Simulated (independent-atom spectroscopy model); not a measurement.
**X-ray reflectivity of Ag / CdTe / NiO / TiSi₂ / Si**

Calculated: specular X-ray reflectivity by Parratt recursion with Névot-Croce roughness and Henke factors; no beam divergence or background; θ is the grazing angle of incidence, not 2θ. Photon energy 8047.8 eV; layers from the top.

| layer | density (g/cm³) | thickness (nm) | roughness of its top (nm) |
| --- | --- | --- | --- |
| Ag | 9.6 | 12.1 | 0.26 |
| CdTe | 5.21 | 49.2 | 0.71 |
| NiO | 5.93 | 10.4 | 0.12 |
| TiSi₂ | 3.85 | 11.9 | 0.52 |
| Si | 2.33 | substrate | 0.17 |

(θ (°), log₁₀ R): (0.060, -0.01), (0.070, -0.01), (0.080, -0.02), (0.090, -0.02), (0.100, -0.02), (0.110, -0.02), (0.120, -0.02), (0.130, -0.03), (0.140, -0.03), (0.150, -0.03), (0.160, -0.03), (0.170, -0.03), (0.180, -0.04), (0.190, -0.04), (0.200, -0.04), (0.210, -0.05), (0.220, -0.05), (0.230, -0.05), (0.240, -0.06), (0.250, -0.06), (0.260, -0.06), (0.270, -0.07), (0.280, -0.07), (0.290, -0.08), (0.300, -0.08), (0.310, -0.09), (0.320, -0.10), (0.330, -0.11), (0.340, -0.12), (0.350, -0.14), (0.360, -0.15), (0.370, -0.17), (0.380, -0.19), (0.390, -0.21), (0.400, -0.25), (0.410, -0.29), (0.420, -0.32), (0.430, -0.35), (0.440, -0.41), (0.450, -0.51), (0.460, -0.58), (0.470, -0.63), (0.480, -0.73), (0.490, -0.88), (0.500, -1.04), (0.510, -1.15), (0.520, -1.27), (0.530, -1.47), (0.540, -1.65), (0.550, -1.70)

The reflectivity stays below one half from 0.42° on. Away from its ends the grid shows no minima deeper than 0.02 in log₁₀ R, and log₁₀ R is -1.7 at 0.55°.
